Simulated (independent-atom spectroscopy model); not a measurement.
Peak areas are calculated for a homogeneous solid (computed cross sections, dipole angular factors, TPP-2M paths, tabulated binding energies of the elements, no chemical shifts). The TPP-2M gap parameter is set to 0, which shortens the paths if the solid is an insulator. At this photon energy non-dipole terms are ignored and TPP-2M is extrapolated. Listed are full shells bound by more than 14 eV, with kinetic energy above 150 eV and area above 1 % of the strongest (a doublet is listed only if both partners pass the cuts on binding and kinetic energy, and then whole if its stronger partner passes 1 %); Auger lines and the 2s levels of N, O and F are left out, and shallow levels are bands in real solids. Conditions: photon energy 9251.7 eV, 54.7° between source and analyser; density 9.228 g/cm³.

**Question.** Every element of the compound shows at least one peak. Which elements are present, and in what ratio?

```tsv
binding energy (eV)	relative intensity
43.8	1.3
73.5	5.8
94.6	3.6
117.8	2.3
122.2	1.9
136.0	3.5
298.8	6.6
310.6	3.7
385.0	20.8
392.0	8.2
405.7	16.1
609.5	30.6
720.5	17.9
846.2	15.2
2080.0	36.6
2156.0	20.5
2373.0	38.7
2389.0	82.4
2485.0	62.5
2957.0	100.0
3416.0	53.3
3704.0	38.4
```

In this model the signal per atom, relative to the largest, is 0.387 for the peak at 2373.0, 1.00 for the peak at 2957.0.

**Answer.** YTl. Assignments: 43.8 Y 4s, 73.5 Tl 5p3/2, 94.6 Tl 5p1/2, 117.8 Tl 4f7/2, 122.2 Tl 4f5/2, 136.0 Tl 5s, 298.8 Y 3p3/2, 310.6 Y 3p1/2, 385.0 Tl 4d5/2, 392.0 Y 3s, 405.7 Tl 4d3/2, 609.5 Tl 4p3/2, 720.5 Tl 4p1/2, 846.2 Tl 4s, 2080.0 Y 2p3/2, 2156.0 Y 2p1/2, 2373.0 Y 2s, 2389.0 Tl 3d5/2, 2485.0 Tl 3d3/2, 2957.0 Tl 3p3/2, 3416.0 Tl 3p1/2, 3704.0 Tl 3s. Intensity over signal per atom gives Y 38.7/0.387 ≈ 100, Tl 100.0/1.00 ≈ 100, in the ratio 1 : 1.
